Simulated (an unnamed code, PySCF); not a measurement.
A molecule has these computed properties:

```
Quantity                                                                                                                                                                               Value
----------------------------------------------------------------------------------------------------------------------------------------------------------------------------  --------------
dipole moment (PBE/def2-TZVPD, PySCF; gas phase, geometry B3LYP-D3(BJ)/def2-SVP)                                                                                                      4.13 D
mean static polarisability (HF/def2-TZVPD, PySCF; gas phase, geometry r2SCAN-D4/def2-SVP)                                                                                         87.9 bohr³
highest occupied level (PBE/def2-TZVPD, PySCF; gas phase, geometry B3LYP-D3(BJ)/def2-SVP)                                                                                           -6.75 eV
orbital gap (HF/def2-TZVPD, PySCF; gas phase, geometry r2SCAN-D4/def2-SVP)                                                                                                           9.41 eV
atomisation energy De (RI-MP2/CBS(def2-TZVPPD,def2-QZVPPD)+[CCSD(T)-MP2]/def2-TZVPPD, the unnamed code; geometry B3LYP-D3(BJ)/def2-TZVP (unnamed code). Frozen core, no spin-orbit coupling)  159.5 kcal/mol
dipole moment (CAM-B3LYP/def2-TZVPD, PySCF; gas phase, geometry B3LYP-D3(BJ)/def2-SVP)                                                                                                4.63 D
dipole moment (PBE/def2-TZVPD, PySCF; gas phase, geometry r2SCAN-D4/def2-SVP)                                                                                                         4.06 D
orbital gap (PBE/def2-TZVPD, PySCF; gas phase, geometry B3LYP-D3(BJ)/def2-SVP)                                                                                                       2.78 eV
dipole moment (HF/def2-TZVPD, PySCF; gas phase, geometry r2SCAN-D4/def2-SVP)                                                                                                          4.94 D
```

Problem. Which substance is it?
A) H2Pb (SMILES [PbH2])
B) Br2Pb (SMILES [Br][Pb][Br])
C) BrZn+ (SMILES [Zn+][Br])
D) BrPb+ (SMILES [Br][Pb+])

Solution. B, Br2Pb (SMILES [Br][Pb][Br]). The others differ: BrZn+ (SMILES [Zn+][Br]) has highest occupied level -13.15 eV (PBE/def2-TZVPD, PySCF; gas phase, geometry PBE0-D3(BJ)/def2-TZVP) and orbital gap 1.45 eV (PBE/def2-TZVPD, PySCF; gas phase, geometry PBE0-D3(BJ)/def2-TZVP); H2Pb (SMILES [PbH2]) has dipole moment 1.55 D (HF/def2-TZVPD, PySCF; gas phase, geometry B3LYP-D3(BJ)/def2-TZVPD) and mean static polarisability 51.4 bohr³ (HF/def2-TZVPD, PySCF; gas phase, geometry B3LYP-D3(BJ)/def2-TZVPD); BrPb+ (SMILES [Br][Pb+]) has highest occupied level -12.77 eV (PBE/def2-TZVPD, PySCF; gas phase, geometry B3LYP-D3(BJ)/def2-TZVP) and mean static polarisability 49.8 bohr³ (HF/def2-TZVPD, PySCF; gas phase, geometry B3LYP-D3(BJ)/def2-TZVP).

The unnamed code is a first-principles code.
